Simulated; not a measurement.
In plane-wave PAW r²SCAN+D4, PbS in the orthorhombic phase (Pnma; Pb on 4c, S on 4c) relaxes to a = 12.016 Å, b = 4.206 Å, c = 4.351 Å. Pb has 3 nearest neighbours from 2.76 Å (trigonal pyramidal); S has 3 nearest neighbours from 2.76 Å (trigonal pyramidal). Its formation energy from the elements is -0.67 eV/atom, with no fitted shifts.

The Kohn–Sham gap is 1.49 eV (smallest direct gap 1.49 eV). HSE06 on the same cell gives 1.74 eV. Gap from r²SCAN+D4 with spin–orbit coupling: 1.08 eV. Electrons at the band edge weigh 0.19, 0.21, 0.82 mₑ (principal values). The hole mass is 0.28, 0.36, 1.1 mₑ (principal values).

Bader charges are Pb +1.03, S -1.03 e.

The first step of the workflow began from a Materials Project structure, measured or hypothetical; the Crystallography Open Database copy checked does not list it. It is not the phase usual at ambient conditions (space group No. 225). The cell was relaxed with r²SCAN+D4 under the symmetry of its start; its stability against distortions is not shown here. The references are the lowest solids computed at this level, not always the standard phases. Scalar-relativistic: spin–orbit coupling is off unless named, which matters more the heavier the elements.

Potentials: the later of the program's two PAW sets.
